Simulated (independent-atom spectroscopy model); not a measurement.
# Angle-resolved photoemission from 0.49 nm InSb on SiO₂

Simulated: angle-resolved photoelectron peak ratio of a uniform film on a substrate, with effective attenuation lengths from TPP-2M inelastic mean free paths (nominal band gaps) corrected for elastic scattering by the single-scattering albedo, Dirac-Hartree-Slater cross sections, magic-angle geometry in the dipole approximation. Angles are from the surface normal. Film InSb (5.11 g/cm³) on SiO₂ (2.2 g/cm³), photon energy 9251.7 eV, peaks Sb 2p3/2 (film) and Si 1s (substrate).

Attenuation lengths: 8.76 nm for the film peak in the film, 12.2 nm for the substrate peak in the film and 15.2 nm in the substrate.

The ratio is R = R∞·[1 − exp(−d/(L_f cos θ))]/exp(−d/(L_s cos θ)), with L_f and L_s the first two lengths and R∞ = 2.446 the ratio of the bulk signals, which holds the third.

```csv
emission angle (°),film/substrate ratio
0,0.138
10,0.141
20,0.147
30,0.160
40,0.181
45,0.197
50,0.217
55,0.244
```
